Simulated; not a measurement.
Q: Each is relaxed and computed with an electronic-structure code at the PBEsol level (PAW). Which is the only one with a gap?
A. MoF3, R-3c (Mo on 6b, F on 18e)
B. Mo2C, P-3m1 (Mo on 2d, C on 1b)
C. SiB2Mo5, I4/mcm (Si on 4a, B on 8h, Mo on 4c, Mo on 16l)
D. Ge2Mo, Pnma (Ge on 4c, Mo on 4c, Ge on 4c)

A: A, MoF3, R-3c (Mo on 6b, F on 18e). MoF3: gap 1.53 eV (indirect); Ge2Mo: metal; SiB2Mo5: metal; Mo2C: metal. Spin orders computed, not proven ground states: MoF3, R-3c (Mo on 6b, F on 18e) antiferromagnetic. Standing as an ambient phase not checked: MoF3, R-3c (Mo on 6b, F on 18e); Ge2Mo, Pnma (Ge on 4c, Mo on 4c, Ge on 4c); SiB2Mo5, I4/mcm (Si on 4a, B on 8h, Mo on 4c, Mo on 16l); Mo2C, P-3m1 (Mo on 2d, C on 1b). All cells were relaxed under the symmetry of their starts (and spin orders); stability against distortions was not tested throughout. Rows with no word on spin ran without spin polarisation. No Hubbard U is applied. Spin–orbit coupling is left out wherever it is not named.

Potentials: the later of the program's two PAW sets.
